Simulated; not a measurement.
The relaxed structure here is a generated cell of NbN: the first start was made by placing the elements on the sites of a structure type, and the end was not matched to a known phase here, so it may be hypothetical. Known forms of NbN include space group No. 225.

A relaxed structure of NbN. The numbers are results of PBEsol (plane waves to 420 eV, PAW, scalar-relativistic), not measurements.

```cif
data_N2Nb2
_chemical_formula_sum 'N2 Nb2'
_space_group_name_H-M_alt 'P 1'
_space_group_IT_number 1
_cell_length_a 3.02628
_cell_length_b 3.02628
_cell_length_c 5.68868
_cell_angle_alpha 90.000
_cell_angle_beta 90.000
_cell_angle_gamma 90.000
loop_
_space_group_symop_operation_xyz
  'x, y, z'
loop_
_atom_site_label
_atom_site_type_symbol
_atom_site_fract_x
_atom_site_fract_y
_atom_site_fract_z
_atom_site_occupancy
N1 N 0.00000 0.50000 0.00000 1
N2 N 0.50000 0.00000 0.50000 1
Nb1 Nb 0.00000 0.00000 0.25000 1
Nb2 Nb 0.00000 0.00000 0.75000 1
```

**Question.** Find the space group and the Wyckoff positions (tolerance 0.01 Å).

**Answer.** Space group P4₂/mmc (No. 131); a = 3.0263 Å, b = 3.0263 Å, c = 5.6887 Å, α = 90.00°, β = 90.00°, γ = 90.00°

```
atom  site  symmetry       x       y       z
----  ----  --------  ------  ------  ------
N       2c      mmm.  0.0000  0.5000  0.0000
Nb      2e      -4m2  0.0000  0.0000  0.2500
```

**Question.** Give the shortest distances between elements (the closest pairs, up to four, under 3.6 Å).

**Answer.** N–Nb 2.08 Å; Nb–Nb 2.84 Å; N–N 3.03 Å.

| Quantity | Value |
|---|---|
| Volume per atom | 13.02 Å³ |
| Band gap | no gap (metallic) |
| Density of states at the Fermi level | about 0.48 states/eV/atom (0.05 eV Fermi–Dirac broadening, 15×15×8 k-mesh) |

No spin polarisation in the result.

The run could not lose the symmetry of its start, so the end can be a saddle point.

All atoms sit on sites fixed by symmetry, so only the cell could relax.
